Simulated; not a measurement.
**AlAg (P-6m2), two-dimensional strain map**

Computed with DFT PBE, scalar-relativistic, plane waves, PAW. Settings: plane waves to 420 eV, k-mesh 18×18×12 (Γ-centred), Gaussian smearing 0.15 eV. No spin polarisation. Energies are free energies at this smearing, counted from the undisturbed cell; pressure is positive in compression.

Reference structure (as given, not relaxed at this level; it stands at 3.0 GPa, and it needn't be the usual structure):

```
CELL_PARAMETERS angstrom
2.92639 0.00000 0.00000
-1.46319 2.53433 0.00000
0.00000 0.00000 4.42760
ATOMIC_POSITIONS crystal
Al 0.00000 0.00000 0.50000
Ag 0.66667 0.33333 0.00000
```

The cell is strained by p along both x and y and by q along z, fractional coordinates fixed. Points are written (p, q).

Energy above the undisturbed cell in meV/atom (a dash: not computed):

```
 p \ q  -0.030  -0.015  0.000  0.030
-0.030    76.7    58.2      ?   31.1
 0.000       ?       –    0.0    1.1
 0.030     1.4       –   -1.2   11.0
```

(1) Fill in the withheld energies.

Results:

(1) (-0.030, 0.000): 45.0; (0.000, -0.030): 15.8.

Cost: 10 of the runs behind this (PBE single point; inputs of 2 atoms) took 3.8 to 4.5 s of wall time each (median 4 s), on one thread (processor not recorded). The program was a development build.
